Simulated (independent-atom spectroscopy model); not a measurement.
# Rb₂NaTiF₆: electron backscattering and penetration

Material: Rb₂NaTiF₆, density 3.633 g/cm³ (from a DFT-relaxed cell). Monte Carlo simulation with 6000 electron tracks, free-atom Dirac elastic cross sections and the Joy-Luo stopping power; no straggling, secondaries or channelling.

Input settings:

```yaml
task: "sem"
elements: ["Rb", "Na", "Ti", "F"]
counts: [2, 1, 1, 6]
density: 3.633   # g/cm^3
beam_energy: [3, 20, 50]   # keV
tilt: 70   # deg
```

Beam tilt 70° from the normal.

```
beam (keV)  backscatter coefficient  mean exit energy / beam energy  depth holding 99 % of tracks (nm)  median deposition depth (nm)  radius holding 90 % of exits (nm)
         3                     0.52                            0.75                                 97                            21                                 68
        20                     0.54                            0.79                               2200                           560                               1500
        50                     0.55                            0.80                              11000                          2700                               6900
```

Run: 1.5 s of CPU time on 1 thread of Intel(R) Xeon(R) Processor @ 2.60GHz (shared host), peak memory 0.87 GiB.
